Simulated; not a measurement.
Mo2CCl2:
```yaml
crystal:
  lattice:
    - [3.34926, 0.00000, 0.00000]
    - [-1.67463, 2.90054, 0.00000]
    - [0.00000, 0.00000, 37.00000]
  atoms:
    - { symbol: Cl, position: [0.33333, 0.66667, 0.42758] }
    - { symbol: Mo, position: [0.66667, 0.33333, 0.47502] }
    - { symbol: C, position: [0.00000, 0.00000, 0.50000] }
    - { symbol: Mo, position: [0.33333, 0.66667, 0.52498] }
    - { symbol: Cl, position: [0.66667, 0.33333, 0.57242] }
```
The layer is periodic in x and y and isolated along z.

In-plane strain on the r²SCAN+D4-relaxed layer, atoms relaxed; r²SCAN+D4 in a plane-wave PAW code. Strained cells keep their symmetry and size, so buckling under compression is not allowed; words on stability below refer to the unstrained layer.

```json
[
 {"strain x / y (%)": "-4 / -4", "ΔE (meV/atom)": "58.9", "tension xx (N/m)": "-10.24", "tension yy (N/m)": "-10.24", "thickness (Å)": "5.59"},
 {"strain x / y (%)": "-2 / -2", "ΔE (meV/atom)": "15.6", "tension xx (N/m)": "-6.72", "tension yy (N/m)": "-6.72", "thickness (Å)": "5.43"},
 {"strain x / y (%)": "-1 / 0", "ΔE (meV/atom)": "(withheld)", "tension xx (N/m)": "(withheld)", "tension yy (N/m)": "(withheld)", "thickness (Å)": "(withheld)"},
 {"strain x / y (%)": "0 / 0", "ΔE (meV/atom)": "0.0", "tension xx (N/m)": "0.00", "tension yy (N/m)": "0.00", "thickness (Å)": "5.36"},
 {"strain x / y (%)": "1 / 0", "ΔE (meV/atom)": "1.1", "tension xx (N/m)": "1.86", "tension yy (N/m)": "1.14", "thickness (Å)": "5.34"},
 {"strain x / y (%)": "2 / 2", "ΔE (meV/atom)": "(withheld)", "tension xx (N/m)": "(withheld)", "tension yy (N/m)": "(withheld)", "thickness (Å)": "(withheld)"},
 {"strain x / y (%)": "4 / 4", "ΔE (meV/atom)": "54.9", "tension xx (N/m)": "10.29", "tension yy (N/m)": "10.29", "thickness (Å)": "5.22"}
]
```

Q: What belongs in the gaps?

A: 
- -1 / 0, ΔE (meV/atom): 1.2
- -1 / 0, tension xx (N/m): -1.96
- -1 / 0, tension yy (N/m): -1.21
- -1 / 0, thickness (Å): 5.38
- 2 / 2, ΔE (meV/atom): 14.4
- 2 / 2, tension xx (N/m): 5.67
- 2 / 2, tension yy (N/m): 5.67
- 2 / 2, thickness (Å): 5.29

Space group P-3m1 (M2XT2 MXene (fcc sites)-type). The layer was typed in or built on a layer type; whether it exists free-standing was not checked. The cell was relaxed with r²SCAN+D4 under the symmetry of its start; its stability against distortions is not shown here. The run is not spin-polarised. Scalar-relativistic: spin–orbit coupling is off unless named, which matters more the heavier the elements.

Potentials: the later of the program's two PAW sets.
